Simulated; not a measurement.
Input file for the program:

Input:
```yaml
crystal:
  lattice:
    - [-1.7313263742, 1.7313263742, 5.8683234355]
    - [1.7313263742, -1.7313263742, 5.8683234355]
    - [1.7313263742, 1.7313263742, -5.8683234355]
  atoms:
    - { symbol: Ta, position: [0.0001631584, 0.5001631584, 0.5] }
    - { symbol: Ta, position: [0.2501631584, 0.2501631584, 0.0] }
    - { symbol: As, position: [0.5824368416, 0.0824368416, 0.5] }
    - { symbol: As, position: [0.8324368416, 0.8324368416, 0.0] }
kpoints:
  mp_grid: { grid: [17, 17, 17] }
basis: { xc_grid: 2 }
hamiltonian:
  xc: pbe
  pseudopotentials: { kind: paw }
scf:
  occupations: { method: gaussian, width: 0.05 }
relax:
  f_tol: 0.01
  max_steps: 60
  cell: { stress_tol: 0.015 }
output: { eigenvalues: true }
```

Output (shortened):

```
basis.fft_grid_basis auto: the FFT boxes are laid along the combinations [[1, 0, 1], [0, 1, 1], [0, 0, 1]] of the cell's own vectors, 3.463, 3.463 and 6.359 Å …
Pseudopotential: Ta, paw, valence charge 13
Pseudopotential: As, paw, valence charge 15
Functional definition: PBE
Crystal: 4 atoms, lattice volume = 70.361 Å³
Basis set: ecut = 420 eV, 1395 PW (Γ), FFT grids on a1+a3, a2+a3, a3, exchange–correlation on 48×48×90 points (8 copies of the dense FFT grid, shifted against one another)
Bands: 34, of which v1, the nominal top of the filled ones, is band 28 counted from 1 (27 counted from 0)
Symmetry: 8 space group operations
Space group: I41md (ITA 109), of the structure as read, at distance tolerance 4.1e-5 Å
k-points: 405 of 4913 (time reversal used)
SCF iter   1: F=—  HF=-29578.959191 eV  |F-HF|=—  |Δ(HF+E_count)|=         —  Δρ=7.29e-3  dr2=3.24e-2  ethr=1.77e-3  ⟨swp⟩=5.9  Hψ=55201  notcnv=0
preconditioner: auto → Kerker (q_TF=auto, 2.626 Å⁻¹)
SCF iter   2: F=—  HF=-29578.956914 eV  |F-HF|=—  |Δ(HF+E_count)|=   2.28e-3  Δρ=4.30e-3  dr2=1.09e-2  ethr=5.78e-5  ⟨swp⟩=1.0  Hψ=17012  notcnv=0  defer=1
SCF iter   3: F=—  HF=-29578.956417 eV  |F-HF|=—  |Δ(HF+E_count)|=   4.97e-4  Δρ=6.60e-4  dr2=2.89e-4  ethr=1.95e-5  ⟨swp⟩=2.9  Hψ=23381  notcnv=0  defer=1
SCF iter   4: F=—  HF=-29578.956224 eV  |F-HF|=—  |Δ(HF+E_count)|=   1.94e-4  Δρ=3.16e-4  dr2=6.07e-5  ethr=5.16e-7  ⟨swp⟩=2.0  Hψ=23703  notcnv=0  defer=1
SCF iter   5: F=—  HF=-29578.956231 eV  |F-HF|=—  |Δ(HF+E_count)|=   7.17e-6  Δρ=5.62e-5  dr2=3.06e-6  ethr=1.08e-7  ⟨swp⟩=2.0  Hψ=16059  notcnv=0  defer=4
SCF iter   6: F=—  HF=-29578.956230 eV  |F-HF|=—  |Δ(HF+E_count)|=   6.20e-7  Δρ=1.33e-5  dr2=1.49e-7  ethr=5.46e-9  ⟨swp⟩=2.0  Hψ=23696  notcnv=0  defer=6
SCF iter   7: F=-29578.956230 eV  HF=-29578.956230 eV  |F-HF|=2.45e-9  |Δ(HF+E_count)|=  9.42e-10  Δρ=3.10e-6  dr2=6.48e-9  ethr=1.79e-10  ⟨swp⟩=8.2  Hψ=49485  notcnv=0
SCF 1 converged in 7 iterations: F = -29578.956230 eV  dr2 = 6.48e-9
relax step   1: F+E_penalty+E_count = -29578.95623013 eV  Δ(F+E_penalty+E_count) = +0.000e0 eV  max|allowed force component| = 6.374e-4 eV/Å  Δτ_max = 0.0000 Å  P = -0.006 GPa  Ω = 70.361 Å³  (7 SCF iters, dr2 threshold 1.00e-7 eV, accepted)
Crystal: 4 atoms, lattice volume = 70.351 Å³
iter 1 solved again at ethr=2.55e-9 eV; its pass at ethr=3.10e-3 eV (dr2=1.43e-6 eV) is discarded
SCF iter   1: F=—  HF=-29578.956217 eV  |F-HF|=—  |Δ(HF+E_count)|=         —  Δρ=4.51e-5  dr2=1.90e-6  ethr=2.55e-9  ⟨swp⟩=3.0  Hψ=63119  notcnv=0
preconditioner: auto → Kerker (q_TF=auto, 2.627 Å⁻¹)
SCF iter   2: F=—  HF=-29578.956232 eV  |F-HF|=—  |Δ(HF+E_count)|=   1.57e-5  Δρ=2.74e-5  dr2=7.54e-7  ethr=2.55e-9  ⟨swp⟩=1.3  Hψ=13918  notcnv=0
SCF iter   3: F=—  HF=-29578.956232 eV  |F-HF|=—  |Δ(HF+E_count)|=   2.55e-7  Δρ=4.63e-6  dr2=2.13e-8  ethr=1.35e-9  ⟨swp⟩=2.0  Hψ=17672  notcnv=0
SCF iter   4: F=—  HF=-29578.956232 eV  |F-HF|=—  |Δ(HF+E_count)|=   8.41e-9  Δρ=2.47e-6  dr2=3.75e-9  ethr=3.80e-11  ⟨swp⟩=2.0  Hψ=24302  notcnv=0
iter 5 did not close the SCF: its close was put off for the readings that it lacked (scf_convergence_deferred on its scf_iter line)
SCF iter   5: F=-29578.956232 eV  HF=-29578.956232 eV  |F-HF|=3.27e-11  |Δ(HF+E_count)|=  9.79e-10  Δρ=6.47e-7  dr2=2.47e-10  ethr=6.70e-12  ⟨swp⟩=2.0  Hψ=24303  notcnv=0
SCF iter   6: F=-29578.956232 eV  HF=-29578.956232 eV  |F-HF|=3.64e-12  |Δ(HF+E_count)|=  3.64e-12  Δρ=1.49e-7  dr2=1.75e-11  ethr=1.00e-12  ⟨swp⟩=2.6  Hψ=43659  notcnv=0
SCF 2 converged in 6 iterations: F = -29578.956232 eV  dr2 = 1.75e-11
relax step   2: F+E_penalty+E_count = -29578.95623217 eV  Δ(F+E_penalty+E_count) = -2.039e-6 eV  max|allowed force component| = 1.168e-3 eV/Å  Δτ_max = 0.0002 Å  P = +0.011 GPa  Ω = 70.351 Å³  energy of the carried Pulay correction = +2.696e-6 eV  (6 SCF …
Crystal: 4 atoms, lattice volume = 70.357 Å³
iter 1 solved again at ethr=7.75e-10 eV; its pass at ethr=3.10e-3 eV (dr2=4.34e-7 eV) is discarded
SCF iter   1: F=—  HF=-29578.956216 eV  |F-HF|=—  |Δ(HF+E_count)|=         —  Δρ=2.52e-5  dr2=5.76e-7  ethr=7.75e-10  ⟨swp⟩=3.0  Hψ=63178  notcnv=0
preconditioner: auto → Kerker (q_TF=auto, 2.626 Å⁻¹)
SCF iter   2: F=—  HF=-29578.956232 eV  |F-HF|=—  |Δ(HF+E_count)|=   1.59e-5  Δρ=1.51e-5  dr2=2.25e-7  ethr=7.75e-10  ⟨swp⟩=1.3  Hψ=13936  notcnv=0
SCF iter   3: F=—  HF=-29578.956232 eV  |F-HF|=—  |Δ(HF+E_count)|=   7.73e-8  Δρ=2.46e-6  dr2=6.20e-9  ethr=4.01e-10  ⟨swp⟩=2.0  Hψ=17592  notcnv=0
SCF iter   4: F=—  HF=-29578.956232 eV  |F-HF|=—  |Δ(HF+E_count)|=   2.60e-9  Δρ=1.26e-6  dr2=1.01e-9  ethr=1.11e-11  ⟨swp⟩=2.0  Hψ=24303  notcnv=0
SCF iter   5: F=—  HF=-29578.956232 eV  |F-HF|=—  |Δ(HF+E_count)|=  3.31e-10  Δρ=3.70e-7  dr2=7.44e-11  ethr=1.81e-12  ⟨swp⟩=2.0  Hψ=24302  notcnv=0
SCF iter   6: F=—  HF=-29578.956232 eV  |F-HF|=—  |Δ(HF+E_count)|=  3.64e-12  Δρ=8.04e-8  dr2=5.09e-12  ethr=1.00e-12  ⟨swp⟩=1.0  Hψ=13770  notcnv=0
SCF iter   7: F=-29578.956232 eV  HF=-29578.956232 eV  |F-HF|=7.28e-12  |Δ(HF+E_count)|=    0.00e0  Δρ=1.48e-8  dr2=1.69e-13  ethr=1.00e-12  ⟨swp⟩=5.0  Hψ=52971  notcnv=0
SCF 3 converged in 7 iterations: F = -29578.956232 eV  dr2 = 1.69e-13
relax step   3: F+E_penalty+E_count = -29578.95623211 eV  Δ(F+E_penalty+E_count) = -1.977e-6 eV  max|allowed force component| = 5.330e-5 eV/Å  Δτ_max = 0.0001 Å  P =  0.000 GPa  Ω = 70.357 Å³  energy of the carried Pulay correction = +1.055e-6 eV  (7 SCF iters, accepted)
Crystal: 4 atoms, lattice volume = 70.357 Å³
iter 1 solved again at ethr=1.90e-8 eV; its pass at ethr=3.10e-3 eV (dr2=1.06e-5 eV) is discarded
SCF iter   1: F=—  HF=-29578.956211 eV  |F-HF|=—  |Δ(HF+E_count)|=         —  Δρ=4.13e-7  dr2=9.91e-11  ethr=1.90e-8  ⟨swp⟩=3.4  Hψ=91811  notcnv=0
preconditioner: auto → Kerker (q_TF=auto, 2.626 Å⁻¹)
SCF iter   2: F=—  HF=-29578.956231 eV  |F-HF|=—  |Δ(HF+E_count)|=   2.07e-5  Δρ=1.95e-7  dr2=1.44e-11  ethr=1.00e-12  ⟨swp⟩=3.1  Hψ=33142  notcnv=0
SCF iter   3: F=—  HF=-29578.956231 eV  |F-HF|=—  |Δ(HF+E_count)|=    0.00e0  Δρ=1.35e-7  dr2=6.50e-12  ethr=1.00e-12  ⟨swp⟩=1.0  Hψ=13770  notcnv=0
iter 4 did not close the SCF: its close was put off for the readings that it lacked (scf_convergence_deferred on its scf_iter line)
SCF iter   4: F=-29578.956231 eV  HF=-29578.956231 eV  |F-HF|=3.64e-12  |Δ(HF+E_count)|=    0.00e0  Δρ=5.45e-8  dr2=1.83e-12  ethr=1.00e-12  ⟨swp⟩=1.0  Hψ=13770  notcnv=0
iter 5 did not close the SCF: its close was put off for the readings that it lacked (scf_convergence_deferred on its scf_iter line)
SCF iter   5: F=-29578.956231 eV  HF=-29578.956231 eV  |F-HF|=1.09e-11  |Δ(HF+E_count)|=    0.00e0  Δρ=1.81e-8  dr2=3.14e-13  ethr=1.00e-12  ⟨swp⟩=1.0  Hψ=13770  notcnv=0
iter 6 did not close the SCF: its close was put off for the readings that it lacked (scf_convergence_deferred on its scf_iter line)
SCF iter   6: F=-29578.956231 eV  HF=-29578.956231 eV  |F-HF|=3.64e-12  |Δ(HF+E_count)|=  3.64e-12  Δρ=6.50e-9  dr2=3.81e-14  ethr=1.00e-12  ⟨swp⟩=1.0  Hψ=13770  notcnv=0
iter 7 did not close the SCF: its close was put off for the readings that it lacked (scf_convergence_deferred on its scf_iter line)
SCF iter   7: F=-29578.956231 eV  HF=-29578.956231 eV  |F-HF|=1.09e-11  |Δ(HF+E_count)|=  3.64e-12  Δρ=1.81e-9  dr2=2.36e-15  ethr=1.00e-12  ⟨swp⟩=1.0  Hψ=13770  notcnv=0
SCF iter   8: F=-29578.956231 eV  HF=-29578.956231 eV  |F-HF|=7.28e-12  |Δ(HF+E_count)|=  7.28e-12  Δρ=1.76e-10  dr2=2.70e-17  ethr=1.00e-12  ⟨swp⟩=2.0  Hψ=38368  notcnv=0
SCF 4 converged in 8 iterations: F = -29578.956231 eV  dr2 = 2.70e-17
relax step   4: F+E_penalty+E_count = -29578.95623125 eV  Δ(F+E_penalty+E_count) = +8.625e-7 eV  max|allowed force component| = 5.309e-5 eV/Å  Δτ_max = 0.0000 Å  P =  0.000 GPa  Ω = 70.357 Å³  stress off target by 2.76e-4 GPa  SCF on the basis re-selected at …
basis re-selected at this cell: Δ(F+E_penalty+E_count) = +8.625e-7 eV, ΔP =  0.000 GPa vs the last step
the relaxation is at rest under the 8 symmetry operations that the run kept from its start: a minimum is not shown …
SCF converged after 8 iterations
Stability not checked: this state was not tested for a lower state beside it, because too few of the mixer's solves of this state at the end of the SCF gave a …
Free energy (F): -29578.956231 eV
Harris-Foulkes:  -29578.956231 eV  (|F-HF|=7.28e-12)
Internal energy: -29578.955798 eV  (E = F + TS)
E sigma→0 (E₀):  -29578.956015 eV
Entropy (-TS):   -0.000433 eV (-0.108 meV/atom)
Fermi energy:    16.850290 eV
--- Per-component energies (eV) ---
  E_band       = -564.097641
  E_kinetic    = 942.210467
  E_local      = -4078.010677  (includes V_loc(G=0)·N_el)
  E_nonlocal   = -1311.345880
  E_hartree    = 2109.376591
  E_xc         = -597.761215
  E_vxc        = -570.155680  (∫ρ·V_xc dr)
  E_paw        = -20465.779870  (= ΣΔE_a)
  E_vpaw       = 234.450638  (= ΣTr[D̂ρ^β])
  E_aug_tail   = 0.000308  (compensation charges beyond the density's cutoff)
  E_ewald      = -6177.645522
  E_smearing   = -0.000433  (= −TS)
  E_closure    = 0.000000  (closes the sum)
  Σ components = -29578.956231   (vs F -29578.956231, Δ=0.00e0)
  [band-id]    e_kinetic+e_local+e_nonlocal+2·e_hartree+e_vxc+e_vpaw+e_augmentation_tail = -564.097641   (vs E_band -564.097641, Δ=-5.43e-8)
--- Forces (eV/Å), atoms counted from 1 ---
  atom   1  Ta     0.00000000     0.00000000    -0.00005309
  atom   2  Ta     0.00000000     0.00000000    -0.00005309
  atom   3  As     0.00000000     0.00000000     0.00005309
  atom   4  As     0.00000000     0.00000000     0.00005309
  max |Σ_I F_I| component: 1.12e-9 eV/Å
--- Stress (GPa, compression-positive) ---
        0.000082       0.000000       0.000000
        0.000000       0.000082       0.000000
        0.000000       0.000000      -0.000276
  P = ⅓ Tr σ =  0.0000 GPa ( 0.000 kbar)
--- Band table (eV; the first three rows and the last of 405) ---
  k-point 0: bands = ["-51.5192", "-51.5094", "-18.9171", "-18.9171", "-18.8867", "-18.8828", "-18.8708", "-18.8702", "-18.8702", "-18.8692", "-18.8667", "-18.8587", "-18.1024", "-18.0458", "-18.0458", "-17.9244", "-17.9244", "-17.8633", "2.9066", "5.3819", …
  k-point 1: bands = ["-51.5189", "-51.5092", "-18.9185", "-18.9179", "-18.8861", "-18.8815", "-18.8758", "-18.8726", "-18.8698", "-18.8669", "-18.8643", "-18.8586", "-18.0996", "-18.0505", "-18.0491", "-17.9296", "-17.9264", "-17.8629", "2.9975", "5.4177", …
  k-point 2: bands = ["-51.5178", "-51.5087", "-18.9225", "-18.9186", "-18.8865", "-18.8807", "-18.8802", "-18.8772", "-18.8686", "-18.8663", "-18.8608", "-18.8583", "-18.0923", "-18.0621", "-18.0586", "-17.9440", "-17.9325", "-17.8623", "3.2610", "5.5116", …
  k-point 404: bands = ["-51.5142", "-51.5141", "-18.9236", "-18.9235", "-18.8816", "-18.8810", "-18.8724", "-18.8705", "-18.8668", "-18.8658", "-18.8618", "-18.8614", "-18.0664", "-18.0578", "-17.9829", "-17.9823", "-17.9165", "-17.9108", "3.9290", "3.9367", …
--- Relaxed structure (3 steps of the walk, 2 accepted, 1 SCFs on fresh bases) ---
  F+E_penalty+E_count = -29578.95623125 eV   max|allowed force component| = 5.309e-5 eV/Å   (the final SCF, on the basis selected at the relaxed cell)
  cell:  # Å, volume = 70.3570 Å³
    - [-1.7314079634201938, 1.7314079634201938, 5.867435241002331]
    - [1.7314079634201938, -1.7314079634201938, 5.867435241002331]
    - [1.7314079634201938, 1.7314079634201938, -5.867435241002331]
  atoms:
    - { symbol: Ta, position: [0.00017076853948054397, 0.5001707685394805, 0.4999999999999999] }
    - { symbol: Ta, position: [0.25017076853948056, 0.25017076853948056, 0.0] }
    - { symbol: As, position: [0.5824292314605194, 0.08242923146051943, 0.49999999999999994] }
    - { symbol: As, position: [0.8324292314605196, 0.8324292314605196, 0.0] }
```

Cost: around 6 core-minutes (rough) on shared cores.

Space group I4_1md. The PBE relaxation kept the symmetry of its start. No spin polarisation was allowed. Spin–orbit coupling is left out wherever it is not named.

Potentials: the later of the program's two PAW sets.

The program is a plane-wave DFT code.
